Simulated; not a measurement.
The cell below belongs to a search over invented structures; it isn't taken from experiment.

Input and command of a plane-wave DFT calculation:

```yaml
crystal:
  lattice:
    - [0.0, 2.59130146, 7.48965292]
    - [1.78935046, 0.0, 7.48965292]
    - [1.78935046, 2.59130146, 0.0]
  atoms:
    - { symbol: Mg, position: [0.0, 0.0, 0.0] }
    - { symbol: Se, position: [0.33141479, 0.33141479, 0.66858521] }
    - { symbol: Se, position: [0.66858521, 0.66858521, 0.33141479] }
basis:
  ecutwfc: 420
kpoints:
  mp_grid: { grid: [7, 7, 7] }
hamiltonian:
  xc: pbe
scf:
  occupations: { method: gaussian, width: 0.2 }
  lower_state_search: "off"
output:
  forces: true
  stress: true
  eigenvalues: true
relax:
  adjacent_minimum: "off"
  f_tol: 0.08
  max_steps: 16
  cell: { stress_tol: 0.8 }
```

```bash
dft run input.yaml --threads 1 --pin off --max-ram 2560MiB --backend cpu --events-out ev --progress --plain --runs-dir out
```

Processor: Intel(R) Xeon(R) Processor @ 2.70GHz, 1 thread, on a host shared with other jobs.

Problem. How long does it run, and how much memory does it take?

Solution. About 71 s, peak memory 0.43 GiB. It solves 26 bands at 64 k points (after reduction by symmetry) with about 1411 plane waves (on the last cell), in 46 SCF iterations over 7 ionic steps.
